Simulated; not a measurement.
Input file for the program:

Input:
```yaml
crystal:
  lattice:
    - [4.5450160557, 0.0, 0.0]
    - [0.0, 5.5136362583, 0.0]
    - [0.0, 0.0, 4.8940905936]
  atoms:
    - { symbol: Ti, position: [0.5, 0.6757070491, 0.75] }
    - { symbol: Ti, position: [0.5, 0.3242929509, 0.25] }
    - { symbol: Ti, position: [0.0, 0.8242929509, 0.25] }
    - { symbol: Ti, position: [0.0, 0.1757070491, 0.75] }
    - { symbol: O, position: [0.7288922928, 0.6182170131, 0.0808561401] }
    - { symbol: O, position: [0.2711077072, 0.3817829869, 0.9191438599] }
    - { symbol: O, position: [0.7711077072, 0.8817829869, 0.5808561401] }
    - { symbol: O, position: [0.2288922928, 0.1182170131, 0.4191438599] }
    - { symbol: O, position: [0.2288922928, 0.8817829869, 0.9191438599] }
    - { symbol: O, position: [0.7711077072, 0.1182170131, 0.0808561401] }
    - { symbol: O, position: [0.2711077072, 0.6182170131, 0.4191438599] }
    - { symbol: O, position: [0.7288922928, 0.3817829869, 0.5808561401] }
kpoints:
  mp_grid: { grid: [6, 5, 6] }
hamiltonian:
  xc: r2scan
  pseudopotentials: { kind: paw }
scf:
  occupations: { method: gaussian, width: 0.01 }
relax:
  f_tol: 0.01
  max_steps: 60
  cell: { stress_tol: 0.03 }
output: { eigenvalues: true }
```

Output (shortened):

```
Pseudopotential: Ti, paw, valence charge 12
Pseudopotential: O, paw, valence charge 6
Functional definition: r2SCAN
Crystal: 12 atoms, lattice volume = 122.644 Å³
Basis set: ecut = 500 eV, 3109 PW (Γ), exchange–correlation on 144×180×144 points (64 copies of the dense FFT grid, shifted against one another)
Bands: 60, of which v1, the nominal top of the filled ones, is band 48 counted from 1 (47 counted from 0)
Symmetry: 8 space group operations
Space group: Pbcn (ITA 60), of the structure as read, at distance tolerance 5.0e-5 Å
k-points: 48 of 180
SCF iter   1: F=—  HF=-14585.201295 eV  |F-HF|=—  |Δ(HF+E_count)|=         —  Δρ=2.78e-2  dr2=1.10e0  dr2_τ=7.79e-1  ethr=1.77e-3  ⟨swp⟩=5.2  Hψ=10661  notcnv=0
preconditioner: auto → Resta (q_TF=auto, 2.619 Å⁻¹)
SCF iter   2: F=—  HF=-14585.246825 eV  |F-HF|=—  |Δ(HF+E_count)|=   4.55e-2  Δρ=1.26e-2  dr2=9.43e-2  dr2_τ=5.74e-2  ethr=1.14e-3  ⟨swp⟩=3.0  Hψ=5889  notcnv=0  defer=303
SCF iter   3: F=—  HF=-14585.235781 eV  |F-HF|=—  |Δ(HF+E_count)|=   1.10e-2  Δρ=4.25e-3  dr2=1.25e-2  dr2_τ=1.14e-3  ethr=9.82e-5  ⟨swp⟩=2.0  Hψ=4387  notcnv=0  defer=303
SCF iter   4: F=—  HF=-14585.235628 eV  |F-HF|=—  |Δ(HF+E_count)|=   1.53e-4  Δρ=1.24e-3  dr2=9.90e-4  dr2_τ=2.17e-4  ethr=1.30e-5  ⟨swp⟩=2.0  Hψ=4002  notcnv=0  defer=303
SCF iter   5: F=—  HF=-14585.235730 eV  |F-HF|=—  |Δ(HF+E_count)|=   1.02e-4  Δρ=1.86e-4  dr2=4.97e-5  dr2_τ=2.94e-6  ethr=1.03e-6  ⟨swp⟩=2.0  Hψ=4002  notcnv=0  defer=303
SCF iter   6: F=—  HF=-14585.235736 eV  |F-HF|=—  |Δ(HF+E_count)|=   6.22e-6  Δρ=4.06e-5  dr2=2.91e-6  dr2_τ=1.17e-7  ethr=5.17e-8  ⟨swp⟩=2.1  Hψ=4497  notcnv=0  defer=303
SCF iter   7: F=—  HF=-14585.235736 eV  |F-HF|=—  |Δ(HF+E_count)|=   1.75e-7  Δρ=1.38e-5  dr2=2.76e-7  dr2_τ=1.38e-8  ethr=3.03e-9  ⟨swp⟩=2.0  Hψ=3720  notcnv=0  defer=303
SCF iter   8: F=-14585.235736 eV  HF=-14585.235736 eV  |F-HF|=8.19e-9  |Δ(HF+E_count)|=   2.16e-9  Δρ=3.35e-6  dr2=1.32e-8  dr2_τ=7.97e-10  ethr=1.04e-10  ⟨swp⟩=9.9  Hψ=11262  notcnv=0
SCF 1 converged in 8 iterations: F = -14585.235736 eV  dr2 = 1.32e-8
relax step   1: F+E_penalty+E_count = -14585.23573633 eV  Δ(F+E_penalty+E_count) = +0.000e0 eV  max|allowed force component| = 1.381e-3 eV/Å  Δτ_max = 0.0000 Å  P = +0.008 GPa  Ω = 122.644 Å³  (8 SCF iters, dr2 threshold 1.00e-7 eV, accepted)
Crystal: 12 atoms, lattice volume = 122.644 Å³
iter 1 solved again at ethr=1.61e-8 eV; its pass at ethr=3.10e-3 eV (dr2=1.55e-5 eV) is discarded
SCF iter   1: F=—  HF=-14585.235738 eV  |F-HF|=—  |Δ(HF+E_count)|=         —  Δρ=3.34e-6  dr2=1.34e-8  dr2_τ=8.07e-10  ethr=1.61e-8  ⟨swp⟩=3.8  Hψ=18919  notcnv=0
preconditioner: auto → Resta (q_TF=auto, 2.619 Å⁻¹)
SCF iter   2: F=—  HF=-14585.235736 eV  |F-HF|=—  |Δ(HF+E_count)|=   2.02e-6  Δρ=1.66e-6  dr2=2.86e-9  dr2_τ=6.62e-10  ethr=1.40e-11  ⟨swp⟩=2.5  Hψ=5217  notcnv=0
SCF iter   3: F=—  HF=-14585.235736 eV  |F-HF|=—  |Δ(HF+E_count)|=  1.06e-10  Δρ=8.33e-7  dr2=1.01e-9  dr2_τ=5.98e-11  ethr=2.98e-12  ⟨swp⟩=2.1  Hψ=3889  notcnv=0
SCF iter   4: F=—  HF=-14585.235736 eV  |F-HF|=—  |Δ(HF+E_count)|=  2.18e-10  Δρ=4.69e-7  dr2=2.82e-10  dr2_τ=1.39e-11  ethr=1.05e-12  ⟨swp⟩=1.0  Hψ=2880  notcnv=0
SCF iter   5: F=-14585.235736 eV  HF=-14585.235736 eV  |F-HF|=7.28e-12  |Δ(HF+E_count)|=  7.64e-11  Δρ=1.04e-7  dr2=1.49e-11  dr2_τ=5.46e-13  ethr=1.00e-12  ⟨swp⟩=3.0  Hψ=9633  notcnv=0
SCF 2 converged in 5 iterations: F = -14585.235736 eV  dr2 = 1.49e-11
relax step   2: F+E_penalty+E_count = -14585.23573634 eV  Δ(F+E_penalty+E_count) = -7.043e-9 eV  max|allowed force component| = 1.395e-3 eV/Å  Δτ_max = 0.0000 Å  P = +0.008 GPa  Ω = 122.644 Å³  stress off target by 1.30e-2 GPa  SCF on the basis re-selected at …
basis re-selected at this cell: Δ(F+E_penalty+E_count) = -7.043e-9 eV, ΔP =  0.000 GPa vs the last step
the relaxation is at rest under the 8 symmetry operations that the run kept from its start: a minimum is not shown …
SCF converged after 5 iterations
Stability not checked: this state was not tested for a lower state beside it, because too few of the mixer's solves of this state at the end of the SCF gave a …
Free energy (F): -14585.235736 eV
Harris-Foulkes:  -14585.235736 eV  (|F-HF|=7.28e-12)
Internal energy: -14585.235736 eV  (E = F + TS)
E sigma→0 (E₀):  -14585.235736 eV
Fermi energy:    10.204871 eV
--- Per-component energies (eV) ---
  E_band       = -847.775296
  E_kinetic    = 2503.431956
  E_local      = -5959.188350  (includes V_loc(G=0)·N_el)
  E_nonlocal   = 384.791093
  E_hartree    = 2257.792995
  E_xc         = -965.969249
  E_vxc        = -1386.615005  (∫ρ·V_xc dr)
  E_paw        = -5495.397442  (= ΣΔE_a)
  E_vpaw       = -996.932898  (= ΣTr[D̂ρ^β])
  E_aug_tail   = 0.008536  (compensation charges beyond the density's cutoff)
  E_vtau       = 91.143342  (kinetic-family band-sum trace: ∫τ·v_τ [+ j·A + Jᵃ·Aᵃ] dr)
  E_ewald      = -7309.435918
  E_core_change = -1.269356  (= ΣΔE_core)
  E_smearing   =  0.000000  (= −TS)
  E_closure    =  0.000000  (closes the sum)
  Σ components = -14585.235736   (vs F -14585.235736, Δ=0.00e0)
  [band-id]    e_kinetic+e_local+e_nonlocal+2·e_hartree+e_vxc+e_vpaw+e_augmentation_tail+e_vtau = -847.775337   (vs E_band -847.775296, Δ=-4.08e-5)
--- Forces (eV/Å), atoms counted from 1 ---
  atom   1  Ti     0.00000000     0.00021685     0.00000000
  atom   2  Ti     0.00000000    -0.00021685     0.00000000
  atom   3  Ti     0.00000000    -0.00021685     0.00000000
  atom   4  Ti     0.00000000     0.00021685     0.00000000
  atom   5  O     -0.00115770    -0.00139486     0.00013004
  atom   6  O      0.00115770     0.00139486    -0.00013004
  atom   7  O      0.00115770     0.00139486     0.00013004
  atom   8  O     -0.00115770    -0.00139486    -0.00013004
  atom   9  O     -0.00115770     0.00139486    -0.00013004
  atom  10  O      0.00115770    -0.00139486     0.00013004
  atom  11  O      0.00115770    -0.00139486    -0.00013004
  atom  12  O     -0.00115770     0.00139486     0.00013004
  max |Σ_I F_I| component: 1.50e-17 eV/Å
--- Stress (GPa, compression-positive) ---
        0.013000       0.000000       0.000000
        0.000000       0.008237       0.000000
        0.000000       0.000000       0.001698
  P = ⅓ Tr σ = 0.0076 GPa (0.076 kbar)
--- Band table (eV; the first three rows and the last of 48) ---
  k-point 0: bands = ["-49.9239", "-49.9005", "-49.8946", "-49.8881", "-25.3094", "-25.2293", "-25.2078", "-25.1296", "-25.1269", "-25.1190", "-25.0945", "-25.0756", "-25.0234", "-25.0152", "-24.9933", "-24.9900", "-10.1555", "-8.9561", "-8.8001", "-8.5880", …
  k-point 1: bands = ["-49.9215", "-49.9001", "-49.8950", "-49.8905", "-25.2911", "-25.2459", "-25.1960", "-25.1874", "-25.0973", "-25.0941", "-25.0755", "-25.0697", "-25.0295", "-25.0251", "-25.0074", "-24.9976", "-10.0561", "-8.9568", "-8.8350", "-8.7090", …
  k-point 2: bands = ["-49.9149", "-49.8990", "-49.8970", "-49.8960", "-25.2661", "-25.2409", "-25.2369", "-25.1663", "-25.1042", "-25.0645", "-25.0624", "-25.0607", "-25.0400", "-25.0365", "-25.0349", "-25.0084", "-9.7817", "-9.0683", "-8.8763", "-8.8119", …
  k-point 47: bands = ["-49.9017", "-49.9017", "-49.9017", "-49.9017", "-25.2580", "-25.2580", "-25.2580", "-25.2580", "-25.0584", "-25.0584", "-25.0584", "-25.0584", "-25.0160", "-25.0160", "-25.0160", "-25.0160", "-9.0726", "-9.0726", "-9.0726", "-9.0726", …
--- Relaxed structure (1 steps of the walk, 1 accepted, 1 SCFs on fresh bases) ---
  F+E_penalty+E_count = -14585.23573634 eV   max|allowed force component| = 1.395e-3 eV/Å   (the final SCF, on the basis selected at the relaxed cell)
  cell:  # Å, volume = 122.6438 Å³
    - [4.5450160557, 0.0, 0.0]
    - [0.0, 5.5136362583, 0.0]
    - [0.0, 0.0, 4.8940905936]
  atoms:
    - { symbol: Ti, position: [0.5, 0.6757070491000001, 0.7500000000000001] }
    - { symbol: Ti, position: [0.5, 0.3242929509, 0.25000000000000006] }
    - { symbol: Ti, position: [0.0, 0.8242929509000001, 0.25000000000000006] }
    - { symbol: Ti, position: [0.0, 0.1757070491, 0.7500000000000001] }
    - { symbol: O, position: [0.7288922928, 0.6182170131000001, 0.08085614010000002] }
    - { symbol: O, position: [0.27110770720000005, 0.38178298690000007, 0.9191438599000001] }
    - { symbol: O, position: [0.7711077072000001, 0.8817829869000001, 0.5808561401] }
    - { symbol: O, position: [0.2288922928, 0.11821701310000002, 0.41914385990000014] }
    - { symbol: O, position: [0.2288922928, 0.8817829869000001, 0.9191438599000001] }
    - { symbol: O, position: [0.7711077072000001, 0.11821701310000002, 0.08085614010000002] }
    - { symbol: O, position: [0.27110770720000005, 0.6182170131000001, 0.41914385990000014] }
    - { symbol: O, position: [0.7288922928, 0.38178298690000007, 0.5808561401] }
```

Cost: roughly 100 core-seconds on shared cores.

This is a known high-pressure phase of the composition, computed here at zero pressure and temperature. The cell was relaxed with r²SCAN under the symmetry of its start; whether a distortion lowers the energy is not shown. The run is not spin-polarised.

Potentials: the later of the program's two PAW sets.

The program is a plane-wave DFT code.
